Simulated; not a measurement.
ScCo: frozen-core PAW against all-electron methods

```yaml
crystal:
  lattice:
    - [3.14500, 0.00000, 0.00000]
    - [0.00000, 3.14500, 0.00000]
    - [0.00000, 0.00000, 3.14500]
  atoms:
    - { symbol: Sc, position: [0.50000, 0.50000, 0.50000] }
    - { symbol: Co, position: [0.00000, 0.00000, 0.00000] }
```

Atoms are numbered in the order listed.

The cell comes from COD entry 1523971, which wasn't checked; take it as a given geometry.

Levels of theory: DFT, LDA, PAW with the program's default frozen-core files, scalar-relativistic; DFT, LDA, all-electron LAPW, scalar-relativistic.

For PAW: a Γ-centred 10×10×10 k mesh, Fermi–Dirac smearing of 0.05 eV, cutoff 420 eV, spin-polarised from start moments Co2 2 μB (the moments died away, and the run ended non-magnetic); the PAW files were made with PBE, and the program remakes their frozen cores for this functional. LAPW targets a basis error of 0.5 meV/atom. The runs share mesh, smearing and spin set-up. Plane-wave (PAW) pressures include the program's estimate of the Pulay term.

Stress and pressure are positive in compression.

Levels count from the Fermi level.

| quantity | PAW | LAPW |
| --- | --- | --- |
| pressure (GPa) | -12.67 | -12.68 |
| highest filled level at Γ (eV) | -0.769 | -0.772 |
| lowest empty level at Γ (eV) | 1.790 | 1.789 |
| highest filled level at M (eV) | -0.256 | -0.256 |
| lowest empty level at M (eV) | 0.287 | 0.286 |
| highest filled level at X (eV) | -0.508 | -0.511 |
| lowest empty level at X (eV) | 0.287 | 0.287 |

Timing: of two timed runs behind this (inputs of 2 atoms), the shorter needed 20 s of wall time and the longer 48 s, on one thread (processor not recorded). The program was a development build.
